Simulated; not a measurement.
**Property card for CrB**

CrB:
```cif
data_B2Cr2
_chemical_formula_sum 'Cr2 B2'
_space_group_name_H-M_alt 'P 1'
_space_group_IT_number 1
_cell_length_a 4.15928
_cell_length_b 4.15928
_cell_length_c 2.90167
_cell_angle_alpha 90.000
_cell_angle_beta 90.000
_cell_angle_gamma 139.147
loop_
_space_group_symop_operation_xyz
  'x, y, z'
loop_
_atom_site_label
_atom_site_type_symbol
_atom_site_fract_x
_atom_site_fract_y
_atom_site_fract_z
_atom_site_occupancy
Cr1 Cr 0.85473 0.14527 0.75000 1
Cr2 Cr 0.14527 0.85473 0.25000 1
B1 B 0.56500 0.43500 0.75000 1
B2 B 0.43500 0.56500 0.25000 1
```

Space group Cmcm (No. 63); conventional cell a = 2.9032 Å, b = 7.7955 Å, c = 2.9017 Å, α = β = γ = 90.00°.

Method: plane-wave PAW r²SCAN. Structure relaxed to zero pressure with the same functional. Other levels are named where they apply.

Cell and energy:

```yaml
volume_per_atom: 8.21 Å³
density: 6.35 g/cm³
Formation energy from the elements (no fitted shifts): -0.41 eV/atom
```

Electronic structure:

```yaml
electronic_character: metallic (no gap)
Density of states at the Fermi level: 0.62 states/eV per atom (mean over ±0.08 eV)
```

Magnetism:

```yaml
magnetic_order: non-magnetic (starting moments vanished)
```

Mechanics:

```yaml
Bulk modulus (Birch–Murnaghan fit): 3180 kbar
Pressure derivative B′: 4.2
```

Charges:

```yaml
bader_charges: Cr +0.84, B -0.84 e
```

The workflow started from an entry of the Crystallography Open Database (COD). Its standing as an ambient phase is unchecked. Symmetry was held in the r²SCAN relaxation; its stability against distortions is not shown here. The workflow began spin-polarised and lost its moments. The references are the lowest solids computed at this level, not always the standard phases.

Potentials: the later of the program's two PAW sets.
